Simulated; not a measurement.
PrP:
```
PrP
1.0
    0.00000     2.87046     2.87046
    2.87046     0.00000     2.87046
    2.87046     2.87046     0.00000
P Pr
1 1
Cartesian
  0.00000   0.00000   0.00000
  2.87046   2.87046   2.87046
```
Starting moments (μB, in the order of the atoms P Pr): -0.1 2.1.

Relaxed with PBEsol.

**Question.** Tabulate the valence density and the electron localisation function along the shortest P–Pr contact (2.87 Å), the unnamed program at the PBEsol level (PAW).

**Answer.** 

| distance from P (Å) | density (e/Å³) | ELF |
|---|---|---|
| 0.29 | 0.22 | 0.00 |
| 0.43 | 0.47 | 0.17 |
| 0.57 | 0.67 | 0.57 |
| 0.72 | 0.71 | 0.78 |
| 0.86 | 0.62 | 0.82 |
| 1.00 | 0.48 | 0.79 |
| 1.15 | 0.37 | 0.66 |
| 1.29 | 0.30 | 0.43 |
| 1.44 | 0.28 | 0.25 |
| 1.58 | 0.32 | 0.22 |
| 1.72 | 0.48 | 0.36 |
| 1.87 | 0.82 | 0.62 |
| 2.01 | 1.39 | 0.78 |
| 2.15 | 2.10 | 0.83 |
| 2.30 | 2.64 | 0.82 |
| 2.44 | 2.63 | 0.73 |
| 2.58 | 2.01 | 0.55 |

The density is the valence pseudo-density with augmentation charge, so density and ELF within about 1 Å of a nucleus are not all-electron values.

Space group Fm-3m (rock salt). The workflow started from an entry of the Crystallography Open Database (COD). Whether it is the stable phase at ambient conditions was not checked. The cell was relaxed with PBEsol under the symmetry of its start; its stability against distortions is not shown here. Spin order of the final state: ferromagnetic, the only order run, not a proven ground state. The cell computed holds one magnetic atom, so no antiferromagnetic order was within reach. The 4f shell is in the valence, and the state reached may lie above the lowest one. No Hubbard U is applied. Spin–orbit coupling is left out wherever it is not named.

Potentials: the later of the program's two PAW sets.
